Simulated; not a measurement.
hypothetical PbTe (zinc blende)

```cif
data_PbTe
_chemical_formula_sum 'Te1 Pb1'
_space_group_name_H-M_alt 'P 1'
_space_group_IT_number 1
_cell_length_a 5.09544
_cell_length_b 5.09544
_cell_length_c 5.09544
_cell_angle_alpha 60.000
_cell_angle_beta 60.000
_cell_angle_gamma 60.000
loop_
_space_group_symop_operation_xyz
  'x, y, z'
loop_
_atom_site_label
_atom_site_type_symbol
_atom_site_fract_x
_atom_site_fract_y
_atom_site_fract_z
_atom_site_occupancy
Te1 Te 0.75000 0.75000 0.75000 1
Pb1 Pb 0.00000 0.00000 0.00000 1
```

E(V) scan at fixed shape, V₀ the volume above. Symmetry pins the atoms to their sites.

Method: PBEsol (plane waves to 420 eV, PAW, scalar-relativistic). k mesh 8×8×8 (Γ-centred), Fermi-Dirac smearing 0.05 eV. The energy includes the smearing's −TS. Compression counts positive. PbTe was placed on the zincblende prototype; in this space group it isn't among the measured cells at hand, so it is a hypothetical phase, unless it forms under other conditions; the measured ambient cells at hand have space group No. 225. PbTe was relaxed with its symmetry unable to fall. Spin-orbit coupling is left out, though Pb and Te are heavy. ΔE is measured from the relaxed starting cell.

```
V/V₀   ΔE (kJ/mol of atoms)  P (GPa)
-----  --------------------  -------
0.900                   4.6      3.6
0.917                   3.1      2.8
0.933                   1.9      2.2
0.950                   1.0      1.6
0.967                   0.4      1.0
0.983                   0.1      0.5
1.000                   0.0      0.0
1.017                   0.1     -0.4
1.033                   0.4     -0.8
1.050                   0.9     -1.2
1.067                   1.5     -1.5
1.083                   2.3     -1.9
1.100                   3.3     -2.1
```

Read from the data:

```yaml
pressure_at_the_smallest_volume: 3.6 GPa
energy_cost_of_the_largest_compression: 48 meV/atom
energy_cost_of_the_largest_expansion: 34 meV/atom
Bulk modulus B₀ (third-order Birch-Murnaghan fit): 27.3 GPa
Pressure derivative B₀′ (fit): 4.2
equilibrium_volume_of_the_fit: 46.77 Å³/atom
Pressure for 5 % compression (fit): 1.6 GPa
```

The 13 points together took roughly 60 core-seconds.

(Under strain, the slope of the energy per volume gives the stress and its curvature an elastic modulus.)
